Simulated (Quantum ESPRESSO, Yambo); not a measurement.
A free-standing WS₂/MoS₂ heterobilayer (symmetry P3m1, slab cell 28.2 Å high). The two layers were stacked on one mean lattice constant, in the stacking of the first one's bulk, and relaxed with PBE+D3(BJ) in a cell 28.2 Å high, with the Coulomb interaction truncated along z. Chain: norm-conserving PBE (Quantum ESPRESSO, 80 Ry, scalar-relativistic); G0W0 in Yambo (6×6×1 Γ-centred k mesh, bands 3 to 171 and a 6 Ry block in the screening, 171 bands in G with the Bruneval-Gonze terminator, plasmon pole fitted at 27.2 eV, slab-truncated Coulomb interaction, stochastic integration of W near q = 0); BSE (12×12×1 mesh, 8 valence and 8 conduction bands, static screening with 72 bands and a 3 Ry block, scissor 0.56 eV, Tamm-Dancoff, stochastic integration of W near q = 0).

- PBE gap (dense path) = 1.21 eV
- PBE gap Γ → K on the GW mesh = 1.21 eV
- PBE smallest direct gap on the GW mesh, at K = 1.57 eV
- G0W0 direct gap at that point = 2.13 eV
- G0W0 correction to the gap Γ → K = 0.61 eV
- lowest exciton = no binding energy given (see below)
- RPA in-plane polarisability along x = 13.2 Å (18×18×1 mesh, PBE bands)

Rough cost of the Yambo steps against G0W0 for 6 states: BSE within a factor of two, one RPA spectrum about 1/10.

Convergence of the G0W0 settings was not tested. The BSE states are vertical excitations (zero momentum); the indirect quasiparticle gap, about 1.81 eV, is smaller than the direct one (2.13 eV on the GW mesh). Convergence of the RPA response with its 18×18×1 mesh was not tested. The lowest state covers only about 2 of the 144 k points, and no second mesh confirms it, so this run can't vouch for its energy or binding.

Without spin-orbit coupling, band edges of such heavy elements can be off by tenths of an eV.
